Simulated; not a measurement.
Input:

Input:
```yaml
crystal:
  lattice:
    - [3.702829392, 0.0, 0.0]
    - [0.0, 3.702829392, 0.0]
    - [0.0, 0.0, 3.702829392]
  atoms:
    - { symbol: Cd, position: [0.0, 0.0, 0.0] }
    - { symbol: Te, position: [0.5, 0.5, 0.5] }
kpoints:
  mp_grid: { grid: [23, 23, 23] }
hamiltonian:
  xc: pbesol
  pseudopotentials: { paw: { folder: ./paw }, kind: paw }
scf:
  occupations: { method: fermi_dirac, width: 0.1 }
elastic: { mode: relaxed_ion, stencil: two_point, amplitude: 0.005, f_tol: 0.0005 }
```

Output (shortened):

```
Pseudopotential: Cd, paw, valence charge 20
Pseudopotential: Te, paw, valence charge 16
Functional definition: PBEsol
Crystal: 2 atoms, lattice volume = 50.769 Å³
Basis set: ecut = 420 eV, 1021 PW (Γ), exchange–correlation on 50×50×50 points (8 copies of the dense FFT grid, shifted against one another)
Bands: 22, of which v1, the nominal top of the filled ones, is band 18 counted from 1 (17 counted from 0)
Symmetry: 48 space group operations
Space group: Pm-3m (ITA 221), of the structure as read, at distance tolerance 3.7e-5 Å
k-points: 364 of 12167
SCF 1 converged in 11 iterations: F = -15085.588836 eV  dr2 = 7.81e-14
Crystal: 2 atoms, lattice volume = 50.515 Å³
Basis set: ecut = 420 eV, 1013 PW (Γ), exchange–correlation on 50×50×50 points (8 copies of the dense FFT grid, shifted against one another)
Symmetry: 16 space group operations
k-points: 936 of 12167
SCF 2 converged in 10 iterations: F = -15085.588645 eV  dr2 = 1.07e-14
Crystal: 2 atoms, lattice volume = 51.023 Å³
SCF 3 converged in 7 iterations: F = -15085.588604 eV  dr2 = 4.32e-14
Crystal: 2 atoms, lattice volume = 50.769 Å³
Symmetry: 8 space group operations
k-points: 1728 of 12167
SCF 4 converged in 8 iterations: F = -15085.588839 eV  dr2 = 3.92e-14
Crystal: 2 atoms, lattice volume = 50.769 Å³
SCF 5 converged in 7 iterations: F = -15085.588839 eV  dr2 = 5.99e-14
SCF converged after 11 iterations
Free energy (F): -15085.588836 eV
Harris-Foulkes:  -15085.588836 eV  (|F-HF|=3.64e-12)
Internal energy: -15085.543930 eV  (E = F + TS)
E sigma→0 (E₀):  -15085.566383 eV
Entropy (-TS):   -0.044906 eV (-22.453 meV/atom)
Fermi energy:    12.126085 eV
--- Per-component energies (eV) ---
  E_band       = -639.782679
  E_kinetic    = 613.932896
  E_local      = -4552.997534  (includes V_loc(G=0)·N_el)
  E_nonlocal   = 190.270230
  E_hartree    = 2179.180454
  E_xc         = -277.544483
  E_vxc        = -298.214065  (∫ρ·V_xc dr)
  E_paw        = -8622.086401  (= ΣΔE_a)
  E_vpaw       = -951.135502  (= ΣTr[D̂ρ^β])
  E_aug_tail   = 0.000392  (compensation charges beyond the density's cutoff)
  E_ewald      = -4617.016257
  E_core_change = 0.716772  (= ΣΔE_core)
  E_smearing   = -0.044906  (= −TS)
  E_closure    = 0.000000  (closes the sum)
  Σ components = -15085.588836   (vs F -15085.588836, Δ=0.00e0)
--- Forces (eV/Å), atoms counted from 1 ---
  atom   1  Cd     0.00000000     0.00000000     0.00000000
  atom   2  Te     0.00000000     0.00000000     0.00000000
  max |Σ_I F_I| component: 0.0 eV/Å
--- Stress (GPa, compression-positive) ---
       -0.014597       0.000000       0.000000
        0.000000      -0.014597       0.000000
        0.000000       0.000000      -0.014597
  P = ⅓ Tr σ = -0.0146 GPa (-0.146 kbar)
--- Band table (eV; the first three rows and the last of 364) ---
  k-point 0: bands = ["-90.2355", "-51.3221", "-51.3221", "-51.3221", "-24.6883", "-24.6883", "-24.6785", "-24.6785", "-24.6785", "-0.4971", "3.5303", "3.5303", "3.8453", "3.8453", "3.8453", "11.0598", "11.0598", "11.0598", "11.1226", "16.9908", "16.9908", "21.9734"]
  k-point 1: bands = ["-90.2355", "-51.3221", "-51.3221", "-51.3221", "-24.6883", "-24.6881", "-24.6786", "-24.6786", "-24.6785", "-0.4817", "3.5309", "3.5340", "3.8418", "3.8418", "3.8455", "10.5099", "11.0812", "11.0812", "11.6148", "17.0016", "17.0986", "21.8441"]
  k-point 2: bands = ["-90.2355", "-51.3222", "-51.3220", "-51.3220", "-24.6882", "-24.6875", "-24.6787", "-24.6787", "-24.6785", "-0.4360", "3.5329", "3.5448", "3.8317", "3.8317", "3.8460", "9.8940", "11.1445", "11.1445", "12.0670", "17.0340", "17.4078", "21.5006"]
  k-point 363: bands = ["-90.2354", "-51.3234", "-51.3234", "-51.3234", "-24.6836", "-24.6836", "-24.6836", "-24.6718", "-24.6718", "2.2727", "3.3782", "3.3782", "3.4104", "4.0015", "4.0015", "9.7088", "9.7617", "9.7617", "12.3035", "12.8753", "12.8753", "13.2366"]
--- Elastic constants: 2 strain directions × 2 members + reference (group order 48) ---
  dense FFT box of the reference and of every strained cell: 25×25×25
  strains applied: 11, 23; error gains: componentwise 1.00 (the most a stress slope's error grows in a printed constant), spectral 1.73 (1 for all six strains …
  C = ∂σ_k/∂η_j (tension-positive GPa; Voigt order 11 22 33 23 13 12):
        53.047     56.214     56.214      0.000      0.000      0.000
        56.214     53.047     56.214      0.000      0.000      0.000
        56.214     56.214     53.047      0.000      0.000      0.000
         0.000      0.000      0.000     -0.975      0.000      0.000
         0.000      0.000      0.000      0.000     -0.975      0.000
         0.000      0.000      0.000      0.000      0.000     -0.975
  reference stress σ⁰ (GPa):      0.015      0.015      0.015      0.000      0.000      0.000
  moduli (Voigt/Reuss/Hill, GPa): K = 55.16/55.16/55.16   G = -1.22/-1.15/-1.18   E = -3.58   ν = 0.511
  mechanically stable: NO (min eigenvalue of sym C = -3.17 GPa)
  strain η (Voigt 11):  stress-route row diagonal C_11 = 53.05 GPa, energy-path curvature d²(F+E_count+ΔE)/dδ²/Ω₀ = 53.04 GPa
         δ    σ_11 (GPa)             F (eV)   n_scf  n_hpsi   n_pw
    -5.000e-3      -0.2542      -15085.5886451      10  457384   1013   relax 0 steps, max|allowed force component| 0.0 eV/Å
     5.000e-3       0.2763      -15085.5886037       7  338697   1021   relax 0 steps, max|allowed force component| 0.0 eV/Å
  strain η (Voigt 23):  stress-route row diagonal C_44 = -0.97 GPa, energy-path curvature d²(F+E_count+ΔE)/dδ²/Ω₀ = -0.99 GPa
         δ    σ_23 (GPa)             F (eV)   n_scf  n_hpsi   n_pw
    -5.000e-3       0.0049      -15085.5888385       8  743907   1021   relax 0 steps, max|allowed force component| 0.0 eV/Å
     5.000e-3      -0.0049      -15085.5888385       7  642452   1021   relax 0 steps, max|allowed force component| 0.0 eV/Å
```

Cost: very roughly 11 core-minutes on shared cores.

The start of the workflow was typed in or built on a structure type; neither database checked (COD, Materials Project) lists it. It is not the phase usual at ambient conditions (space group No. 216). Symmetry was held in the PBEsol relaxation. At this level the phase is mechanically unstable. As this level gives no gap, shear constants depend on the k-mesh and smearing (Fermi–Dirac, 0.1 eV here). Scalar-relativistic: spin–orbit coupling is off unless named, which matters more the heavier the elements.

Potentials: the earlier of the program's two PAW sets. The files were generated under PBE; for other functionals the program regenerates the frozen cores, and for LDA and PBEsol the local potential too.

The program is a plane-wave DFT code.
